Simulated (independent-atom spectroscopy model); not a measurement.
# X-ray fluorescence of LiV₂CrO₆

Material: LiV₂CrO₆, density 4.217 g/cm³ (from a DFT-relaxed cell). Calculated with the Sherman equation for a thick sample under monochromatic light: primary fluorescence only, ideal detector. Only a fixed set of main lines is modelled (Kα, Kβ; from Sc Lℓ, Lη, Lα, Lβ1-4,6,15, Lγ1-3; from Gd Mα and Mβ, which are rough), and Siegbahn partners within 80 eV are merged at their weighted mean. Lines under 1 keV or 0.3 % are left out.

Conditions: 8.048 keV photons, incidence 45°, take-off 45° from the surface.

```tsv
energy (keV)	assignment	relative intensity	depth (μm)
4.950	V Kα1,2	100.0	7.6
5.412	Cr Kα1,2	70.5	8.3
5.427	V Kβ1,3	14.3	8.3
5.947	Cr Kβ1,3	5.2	4.7
```

The depth is the 1/e sampling depth of each line in this geometry.

Question: How do the shares of the listed intensity compare with the atomic fractions?

Answer: V: 60.2 % of the intensity, 20.0 % of the atoms; Cr: 39.8 % of the intensity, 10.0 % of the atoms. Excitation, fluorescence yield and absorption in the matrix differ from line to line. No peak is listed for Li, O (not excited, outside the range or under the cut).
